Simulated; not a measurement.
Data:

NbC2:
```cif
data_C2Nb
_chemical_formula_sum 'Nb1 C2'
_space_group_name_H-M_alt 'P 1'
_space_group_IT_number 1
_cell_length_a 3.68390
_cell_length_b 3.68390
_cell_length_c 3.68390
_cell_angle_alpha 129.254
_cell_angle_beta 129.254
_cell_angle_gamma 74.602
loop_
_space_group_symop_operation_xyz
  'x, y, z'
loop_
_atom_site_label
_atom_site_type_symbol
_atom_site_fract_x
_atom_site_fract_y
_atom_site_fract_z
_atom_site_occupancy
Nb1 Nb 0.00000 0.00000 0.00000 1
C1 C 0.61664 0.61664 0.00000 1
C2 C 0.38336 0.38336 0.00000 1
```

This is the PBEsol-relaxed structure.

Q: All from DFT-PBEsol with PAW potentials, unless another level is named. Give the bulk modulus (Birch–Murnaghan fit).

A: 247 GPa.

Q: What about the highest zone-centre frequency?

A: 1393 cm⁻¹.

Space group I4/mmm (MoSi2 or CaC2 type). The start of the workflow was typed in or built on a structure type; neither database checked (COD, Materials Project) lists it. Whether it is the stable phase at ambient conditions was not checked. The PBEsol relaxation kept the symmetry of its start; of distortions, only those at the zone centre were tested. No spin polarisation was allowed. The volume moved by -30 % from the start of the relaxation. Its formation energy is positive at this level, so the cell may be metastable or incomplete. As this level gives no gap, phonon frequencies hold no LO–TO term and depend on the k-mesh and smearing (Fermi–Dirac, 0.1 eV here).

Potentials: the earlier of the program's two PAW sets. The files were generated under PBE; for other functionals the program regenerates the frozen cores, and for LDA and PBEsol the local potential too.
